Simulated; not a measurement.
The relaxed structure here is a generated cell of Ir: the first start was made by placing the elements on the sites of a structure type, and the end was not matched to a known phase here, so it may be hypothetical. Known forms of Ir include space group No. 225.

One stationary structure of Ir. Level of theory: PBE (plane waves to 420 eV, PAW, scalar-relativistic).

```cif
data_Ir8
_chemical_formula_sum 'Ir8'
_space_group_name_H-M_alt 'P 1'
_space_group_IT_number 1
_cell_length_a 4.94434
_cell_length_b 4.94434
_cell_length_c 4.94434
_cell_angle_alpha 90.000
_cell_angle_beta 90.000
_cell_angle_gamma 90.000
loop_
_space_group_symop_operation_xyz
  'x, y, z'
loop_
_atom_site_label
_atom_site_type_symbol
_atom_site_fract_x
_atom_site_fract_y
_atom_site_fract_z
_atom_site_occupancy
Ir1 Ir 0.25000 0.00000 0.50000 1
Ir2 Ir 0.75000 0.00000 0.50000 1
Ir3 Ir 0.00000 0.50000 0.25000 1
Ir4 Ir 0.00000 0.50000 0.75000 1
Ir5 Ir 0.50000 0.25000 0.00000 1
Ir6 Ir 0.50000 0.75000 0.00000 1
Ir7 Ir 0.00000 0.00000 0.00000 1
Ir8 Ir 0.50000 0.50000 0.50000 1
```

Find the space group and the Wyckoff positions (tolerance 0.01 Å).

Space group Pm-3n (No. 223); a = 4.9443 Å, b = 4.9443 Å, c = 4.9443 Å, α = 90.00°, β = 90.00°, γ = 90.00°

```json
[
 {"atom": "Ir", "site": "6c", "symmetry": "-4m.2", "x": "0.0000", "y": "0.5000", "z": "0.2500"},
 {"atom": "Ir", "site": "2a", "symmetry": "m-3.", "x": "0.0000", "y": "0.0000", "z": "0.0000"}
]
```

Give the shortest distances between elements (the closest pairs, up to four, under 3.6 Å).

Ir–Ir 2.47 Å.

```json
{
  "volume_per_atom": "15.11 Å³",
  "band_gap": "no gap (metallic)",
  "Density of states at the Fermi level": "about 1.5 states/eV/atom (0.05 eV Fermi–Dirac broadening, 10×10×10 k-mesh)"
}
```

No spin polarisation in the result.

The run could not lose the symmetry of its start: the end is stationary, and may be a saddle point rather than a minimum.

All atoms sit on sites fixed by symmetry, so only the cell could relax.
